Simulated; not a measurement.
The cell whose phonons are given is a generated cell of Pd: the first start was made by placing the elements on the sites of a structure type, and the end was not matched to a known phase here, so it may be hypothetical. Known forms of Pd include space group No. 225.

Phonons of a relaxed structure of Pd by density-functional perturbation theory (low response-accuracy setting, no LO–TO term) at Γ and zone-boundary points with q components 0 or ½ of the primitive reciprocal vectors. These are PBEsol (plane waves to 420 eV, PAW, scalar-relativistic) values and carry that method's errors. Γ-centred k-mesh 10×10×14, Fermi–Dirac smearing 0.05 eV. The values are rounded to 5 cm⁻¹; in metals and narrow-gap cells they move by 10 % and more with mesh and smearing.

```xyz
3
Lattice="4.4264 0.0000 0.0000 -2.2132 3.8334 0.0000 0.0000 0.0000 2.6306" Properties=species:S:1:pos:R:3 pbc="T T T"
Pd     0.0000     0.0000     0.0000
Pd     0.0000     2.5556     1.3153
Pd     2.2132     1.2778     1.3153
```

Space group P6/mmm (No. 191).

**Question.** Are there soft modes? Where, and how strong?

**Answer.** It is dynamically unstable: imaginary modes at Γ (75i cm⁻¹), M (½, 0, 0) (40i cm⁻¹).

**Question.** Give the phonon wavenumbers.

**Answer.** 
```csv
q,wavenumbers (cm⁻¹; i marks imaginary)
Γ,"75i, 0 (×3), 110, 140 (×2), 210 (×2)"
"M (½, 0, 0)","40i, 25, 65, 85, 105, 115, 160, 195, 230"
"A (0, 0, ½)","60 (×2), 110 (×2), 190, 210 (×3), 225"
"L (½, 0, ½)","50, 105, 110, 125, 180, 195, 200, 215, 230"
```

**Question.** The atoms are displaced along the most unstable mode at Γ (largest move 0.15 Å) and cell and atoms are relaxed. What results?

**Answer.** The pattern moves Pd by 1.00 (largest amplitude of each element, relative to the largest of all) and lowers the symmetry to P-3m1 (No. 164) in a cell of 3 atoms. On relaxation it does not go back: it reaches Im-3m (No. 229), bcc (W type), 0.07 eV/atom below the parent; volume -1.4 %. The relaxation kept the symmetry of the displaced start and the phonons of the end were not computed, so this bcc cell may be a saddle rather than a minimum.

Space group Im-3m (No. 229); a = b = c = 3.0842 Å, α = β = γ = 90.00°

```tsv
atom	site	symmetry	x	y	z
Pd	2a	m-3m	0.0000	0.0000	0.0000
```
(The calculation used a cell of 1 atom; values per cell refer to that cell.)

**Question.** The atoms are displaced along the most unstable mode at M (½, 0, 0) (largest move 0.15 Å) and cell and atoms are relaxed. What results?

**Answer.** The pattern moves Pd by 1.00 (largest amplitude of each element, relative to the largest of all) and lowers the symmetry to Pmmn (No. 59) in a cell of 6 atoms. On relaxation it does not go back: it reaches Fm-3m (No. 225), fcc (Cu type), 0.13 eV/atom below the parent; volume -2.2 %.

```cif
data_Pd4
_chemical_formula_sum 'Pd4'
_space_group_name_H-M_alt 'Fm-3m'
_space_group_IT_number 225
_space_group_name_Hall '-F 4 2 3'
_cell_length_a 3.87575
_cell_length_b 3.87575
_cell_length_c 3.87575
_cell_angle_alpha 90.000
_cell_angle_beta 90.000
_cell_angle_gamma 90.000
loop_
_atom_site_label
_atom_site_type_symbol
_atom_site_symmetry_multiplicity
_atom_site_Wyckoff_symbol
_atom_site_fract_x
_atom_site_fract_y
_atom_site_fract_z
_atom_site_occupancy
Pd1 Pd 4 b 0.50000 0.50000 0.50000 1
```
(The calculation used a cell of 1 atom; values per cell refer to that cell.)

The calculations were run without spin polarisation, so magnetic order was not tested.
